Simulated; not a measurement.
Input file for the unnamed code:

Unnamed-code input:
```yaml
crystal:
  lattice:
    - [-1.4333988427, 1.4333988427, 1.4333988427]
    - [1.4333988427, -1.4333988427, 1.4333988427]
    - [1.4333988427, 1.4333988427, -1.4333988427]
  atoms:
    - { symbol: Fe, position: [0.0, 0.0, 0.0], spin: 2.81 }
kpoints:
  mp_grid: { grid: [20, 20, 20] }
  band_path:
    path:
      - [[0.0, 0.0, 0.0], [0.5, -0.5, 0.5], [0.0, 0.0, 0.5], [0.0, 0.0, 0.0], [0.25, 0.25, 0.25], [0.5, -0.5, 0.5]]  # Γ-H-N-Γ-P-H
      - [[0.25, 0.25, 0.25], [0.0, 0.0, 0.5]]  # P-N
    npoints: 18
hamiltonian:
  xc: r2scan
  pseudopotentials: { paw: { folder: ./paw }, kind: paw }
magnetization: { spin_polarized: true }
scf:
  n_extra_bands: 10
  convergence: { dr2_threshold: 0.0000000001 }
  occupations: { method: gaussian, width: 0.1 }
checkpoint: { write: metal.run }
output:
  forces: true
  stress: true
  eigenvalues: true
  cutoff_correction: 700 eV
  dos:
    e_range: [-15.0, 12.0]
    de: 0.05
    nscf_kmesh: { grid: [30, 30, 30] }
    projected: { site_lists: { cell: [Fe] } }
```

Output (shortened):

```
Pseudopotentials: kind: paw
Pseudopotential: Fe, paw, valence charge 16
Functional definition: r2SCAN
Crystal: 1 atoms, lattice volume = 11.780 Å³
Basis set: ecut = 500 eV, 321 PW (Γ), exchange–correlation on 80×80×80 points (64 copies of the dense FFT grid, shifted against one another)
Bands: 18, of which v1, the nominal top of the filled ones, is band 8 counted from 1 (7 counted from 0)
Symmetry: 48 space group operations
Space group: Im-3m (ITA 229), of the structure as read, at distance tolerance 2.3e-5 Å
k-points: 256 of 8000
PAW frozen core: Fe, regenerated for the run's functional
Initial density: superposition of atomic densities (chi_scale 0.1, normalization cell)
Starting moments: Σ|m| = 2.81 μB on 1 of 1 site
Initial wavefunctions: pseudopotential atomic-orbital guess
Eigensolver: davidson
Functional: x = r2scan, c = r2scan; τ floored in thin density (d = 2e-4 eV/Å³)
SCF iter   1: F=—  HF=-4485.615881 eV  |F-HF|=—  |Δ(HF+E_count)|=         —  Δρ=9.01e-2 (↑2.50e-2 ↓9.01e-2)  dr2=1.09e0  dr2_τ=6.10e-3  dr2_m=1.32e-1  M=2.668 μB ∫|m|=2.755 μB  β_m=1.00  ethr=3.10e-3  ⟨swp⟩=4.9  Hψ=43810  notcnv=0  defer=256
Mixer restart at iter 1: flushing history
all-band conjugate gradients solve this SCF's bands
preconditioner: auto → none
SCF iter   2: F=—  HF=-4485.319427 eV  |F-HF|=—  |Δ(HF+E_count)|=   2.96e-1  Δρ=3.67e-2 (↑3.67e-2 ↓1.51e-2)  dr2=3.70e-2  dr2_τ=3.40e-3  dr2_m=6.31e-2  M=2.682 μB ∫|m|=2.906 μB  β_m=1.00  ethr=3.10e-3  ⟨swp⟩=3.0  Hψ=19453  notcnv=0  defer=1993  κ⁻¹=1.0e0(r=1)
SCF iter   3: F=—  HF=-4485.522457 eV  |F-HF|=—  |Δ(HF+E_count)|=         —  Δρ=1.64e-2 (↑1.64e-2 ↓8.23e-3)  dr2=8.53e-3  dr2_τ=3.32e-4  dr2_m=1.19e-2  M=2.706 μB ∫|m|=2.976 μB  β_m=1.00  ethr=2.31e-4  ⟨swp⟩=2.4  Hψ=16572  notcnv=0  defer=1993
Mixer restart at iter 3: flushing history
SCF iter   4: F=—  HF=-4485.653599 eV  |F-HF|=—  |Δ(HF+E_count)|=   1.31e-1  Δρ=5.89e-3 (↑5.89e-3 ↓5.39e-3)  dr2=5.08e-3  dr2_τ=1.83e-4  dr2_m=9.50e-5  M=2.692 μB ∫|m|=2.986 μB  β_m=1.00  ethr=5.33e-5  ⟨swp⟩=2.5  Hψ=16146  notcnv=0  defer=1981  κ⁻¹=1.0e0(r=1)
SCF iter   5: F=—  HF=-4485.770494 eV  |F-HF|=—  |Δ(HF+E_count)|=   1.17e-1  Δρ=4.71e-3 (↑3.78e-3 ↓4.71e-3)  dr2=3.49e-3  dr2_τ=1.09e-4  dr2_m=7.26e-5  M=2.679 μB ∫|m|=2.985 μB  β_m=1.00  ethr=3.18e-5  ⟨swp⟩=2.0  Hψ=16093  notcnv=0  defer=1976  κ⁻¹=2.2e-2(r=2)…
SCF iter   6: F=—  HF=-4485.886753 eV  |F-HF|=—  |Δ(HF+E_count)|=   1.16e-1  Δρ=1.95e-3 (↑1.82e-3 ↓1.95e-3)  dr2=1.19e-3  dr2_τ=1.45e-5  dr2_m=3.65e-6  M=2.656 μB ∫|m|=2.978 μB  β_m=1.00  ethr=2.18e-5  ⟨swp⟩=2.1  Hψ=16643  notcnv=0  defer=1972  κ⁻¹=4.0e-3(r=3)…
SCF iter   7: F=—  HF=-4485.891727 eV  |F-HF|=—  |Δ(HF+E_count)|=   4.97e-3  Δρ=8.17e-4 (↑6.07e-4 ↓8.17e-4)  dr2=1.67e-4  dr2_τ=1.65e-6  dr2_m=8.17e-6  M=2.652 μB ∫|m|=2.974 μB  β_m=1.00  ethr=7.46e-6  ⟨swp⟩=1.4  Hψ=10732  notcnv=0  defer=1963  κ⁻¹=7.5e-4(r=4)…
SCF iter   8: F=—  HF=-4485.891498 eV  |F-HF|=—  |Δ(HF+E_count)|=   2.29e-4  Δρ=5.98e-4 (↑2.86e-4 ↓5.98e-4)  dr2=4.48e-5  dr2_τ=5.45e-7  dr2_m=5.07e-6  M=2.649 μB ∫|m|=2.974 μB  β_m=1.00  ethr=1.04e-6  ⟨swp⟩=2.0  Hψ=13430  notcnv=0  defer=1963  κ⁻¹=5.7e-4(r=5)…
SCF iter  15: F=-4485.892150 eV  HF=-4485.892150 eV  |F-HF|=4.00e-11  |Δ(HF+E_count)|=  5.17e-10  Δρ=2.38e-7 (↑1.40e-7 ↓2.38e-7)  dr2=5.08e-12  dr2_τ=9.94e-14  dr2_m=7.32e-13  M=2.650 μB ∫|m|=2.974 μB  ethr=1.00e-12  ⟨swp⟩=7.0  Hψ=43601  notcnv=0
SCF 1 converged in 15 iterations: F = -4485.892150 eV  dr2 = 5.08e-12
Stability not checked (another_mixer)
NSCF: frozen V_eff on 110 k-points
NSCF: frozen V_eff on 752 k-points
SCF converged after 15 iterations
Magnetization: 2.6500 μB (9.3250 up, 6.6750 down)
Absolute magnetization: 2.9750 μB (∫|ρ↑−ρ↓|, with the PAW one-centre terms)
Spin contamination: 0.1232 ħ² per cell (⟨S²⟩ above its minimum at these occupations)
Per-site moments (μB) at R_I (Å): [(2.8040655858772316, 1.0241218445150668)]
Free energy (F): -4485.892150 eV
Harris-Foulkes:  -4485.892150 eV  (|F-HF|=4.00e-11)
Internal energy: -4485.888931 eV  (E = F + TS)
E sigma→0 (E₀):  -4485.890541 eV
Entropy (-TS):   -0.003219 eV (-3.219 meV/atom)
Estimated correction to a cutoff of 700 eV: -0.002148 eV
Fermi energy:    17.607232 eV
--- Per-component energies (eV) ---
  E_band       = -246.958659
  E_kinetic    = 329.032717
  E_local      = -2159.973750  (includes V_loc(G=0)·N_el)
  E_nonlocal   = 293.195099
  E_hartree    = 892.004324
  E_xc         = -105.308049
  E_vxc        = -156.290723  (∫ρ·V_xc dr)
  E_paw        = -1394.770632  (= ΣΔE_a)
  E_vpaw       = -348.132413  (= ΣTr[D̂ρ^β])
  E_aug_tail   = -0.001238  (compensation charges beyond the density's cutoff)
  E_vtau       = 11.202884  (kinetic-family band-sum trace: ∫τ·v_τ [+ j·A + Jᵃ·Aᵃ] dr)
  E_ewald      = -2339.777929
  E_core_change = -0.289474  (= ΣΔE_core)
  E_smearing   = -0.003219  (= −TS)
  E_closure    = 0.000000  (closes the sum)
  Σ components = -4485.892150   (vs F -4485.892150, Δ=0.00e0)
  [band-id]    e_kinetic+e_local+e_nonlocal+2·e_hartree+e_vxc+e_vpaw+e_augmentation_tail+e_vtau = -246.958775   (vs E_band -246.958659, Δ=-1.16e-4)
--- Forces (eV/Å), atoms counted from 1 ---
  atom   1  Fe     0.00000000     0.00000000     0.00000000
  max |Σ_I F_I| component: 0.0 eV/Å
--- Stress (GPa, compression-positive) ---
        0.007408       0.000000       0.000000
        0.000000       0.007408       0.000000
        0.000000       0.000000       0.007408
  P = ⅓ Tr σ = 0.0074 GPa (0.074 kbar)
  The stress holds the Pulay correction. Without it, at fixed plane waves, as pw.x and ABINIT print it: P = -0.1852 GPa
  The stress includes an estimate of the error left by incomplete SCF convergence (largest component 0.0003 GPa).
--- Band table (eV; the first three rows and the last of 512) ---
  k-point 0 ↑: bands = ["-74.5365", "-39.0090", "-39.0090", "-39.0090", "9.0278", "14.5471", "14.5471", "14.5471", "15.7461", "15.7461", "42.5151", "42.5151", "42.5151", "47.8466", "47.8466", "49.7330", "49.7330", "49.7330"]
  k-point 1 ↑: bands = ["-74.5348", "-39.0181", "-39.0121", "-39.0090", "9.1322", "14.5211", "14.5468", "14.6005", "15.7197", "15.7481", "41.8361", "42.3796", "42.4396", "47.2756", "47.9478", "48.1269", "48.5874", "50.0022"]
  k-point 2 ↑: bands = ["-74.5302", "-39.0442", "-39.0209", "-39.0089", "9.4401", "14.4461", "14.5408", "14.7573", "15.6543", "15.7544", "40.1751", "41.8878", "42.2442", "46.3388", "46.7191", "46.8382", "49.2984", "50.7752"]
  k-point 255 ↓: bands = ["-70.0876", "-35.0121", "-35.0121", "-35.0121", "14.9259", "14.9259", "20.7487", "20.7487", "20.7487", "27.7869", "27.7869", "27.7869", "34.4556", "34.4556", "40.3434", "57.0015", "67.4961", "67.4961"]
  band table: 18 of 18 bands, residual norms ≤ 1.0e-3 eV
```

Cost: roughly 40 core-seconds on shared cores.

The r²SCAN relaxation kept the symmetry of its start. Magnetic state: ferromagnetic, chosen from 3 collinear starts compared on coarse meshes (ties went to the first, and starts can fall back to one state), not a proven ground state. Textbook magnetic order: ferromagnetic. Other orbital occupations within this spin state were not tried. For itinerant 3d metals, meta-GGAs of the SCAN family and hybrids are commonly reported to give too large moments.

Potentials: the earlier of the program's two PAW sets. The files were generated under PBE; for other functionals the program regenerates the frozen cores, and for LDA and PBEsol the local potential too.

The unnamed code is a plane-wave DFT program.
